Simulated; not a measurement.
### Question
Each is relaxed and computed with DFT-PBE with PAW potentials. Which is the only metal?
A) GeSe, wurtzite
B) GeS2, R-3m (Ge on 3a, S on 6c)
C) Ge2Pd, Cmcm (Ge on 4c, Ge on 4c, Pd on 4c)
D) SiGe, Pmma (Si on 2e, Si on 2f, Ge on 2e, Ge on 2f)

### Answer
C, Ge2Pd, Cmcm (Ge on 4c, Ge on 4c, Pd on 4c). Ge2Pd: metal; SiGe: gap 0.37 eV (indirect); GeSe: gap 0.91 eV (indirect); GeS2: gap 0.67 eV (indirect). Constructed cells (a structure type filled with these elements, in neither database checked): Ge2Pd, Cmcm (Ge on 4c, Ge on 4c, Pd on 4c); GeSe, wurtzite; GeS2, R-3m (Ge on 3a, S on 6c). Typed or built starts, not in the databases checked: SiGe, Pmma (Si on 2e, Si on 2f, Ge on 2e, Ge on 2f). Not the usual ambient phase: GeSe, wurtzite. Weakly bound layers, chains or molecules computed without a dispersion correction, so cells and soft constants are ill determined: GeS2, R-3m (Ge on 3a, S on 6c). All cells were relaxed under the symmetry of their starts (and spin orders); stability against distortions was not tested throughout. Rows with no word on spin ran without spin polarisation. Scalar-relativistic: spin–orbit coupling is off unless named, which matters more the heavier the elements.

Potentials: the later of the program's two PAW sets.
